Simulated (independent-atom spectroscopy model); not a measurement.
Simulated: angle-resolved photoelectron peak ratio of a uniform film on a substrate, with effective attenuation lengths from TPP-2M inelastic mean free paths (nominal band gaps) corrected for elastic scattering by the single-scattering albedo, Dirac-Hartree-Slater cross sections, magic-angle geometry in the dipole approximation. Angles are from the surface normal. Film IrO₂ (10.46 g/cm³) on SiO₂ (2.2 g/cm³), photon energy 5414.7 eV, peaks Ir 3d5/2 (film) and Si 1s (substrate).

Attenuation lengths: 3.34 nm for the film peak in the film, 3.52 nm for the substrate peak in the film and 8.08 nm in the substrate.

Task: The model is R = R∞·[1 − exp(−d/(L_f cos θ))]/exp(−d/(L_s cos θ)), with L_f and L_s the lengths of the film and substrate peaks in the film, and R∞ = 2.398 the ratio of the two bulk signals. How thick is the film?

```tsv
emission angle (°)	film/substrate ratio
0	6.38
10	6.55
20	7.13
30	8.29
40	10.6
45	12.5
50	15.4
55	20.2
```

Result: d = 4.5 nm. At normal emission 1 − exp(−d/L_f) = 0.740 and exp(−d/L_s) = 0.278, which gives R ≈ 6.38.
